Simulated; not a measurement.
In the unnamed program at the r²SCAN+D4 level (PAW), BN in the hexagonal phase (P6_3mc; Pearson symbol hP12) relaxes to a = 2.499 Å, c = 19.781 Å. B on 2a has 3 nearest neighbours from 1.44 Å (trigonal planar); N on 2b has 3 nearest neighbours from 1.44 Å (trigonal planar); B on 2b has 3 nearest neighbours from 1.44 Å (trigonal planar); N on 2b has 3 nearest neighbours from 1.44 Å (trigonal planar). Against the elements it lies at -1.38 eV/atom, with no fitted shifts.

The Kohn–Sham gap is 4.70 eV (indirect). The valence maximum lies on the K–Γ line, 7 % of the way from K and the conduction minimum at M (3 equivalent valleys). The screened hybrid HSE06 puts the gap at 5.46 eV. The electron mass is 0.25, 0.99, 2.3 mₑ (principal values). The hole mass is 0.66, 3.1, 5.4 mₑ (principal values).

The bulk modulus is 32.0 GPa. The relaxed-ion elastic constants in GPa are C11 = 922, C12 = 202, C13 = -1.1, C33 = 33.5, C44 = 5.7. Bader charges are B +2.30 to +2.31, N -2.31 to -2.30 e.

The start of the workflow was typed in or built on a structure type. Its sites differ from those of the usual phase in this space group: another stacking or structure type. Symmetry was held in the r²SCAN+D4 relaxation; its stability against distortions is not shown here. The references are the lowest solids computed at this level, not always the standard phases (solids in place of the gases).

Potentials: the later of the program's two PAW sets.
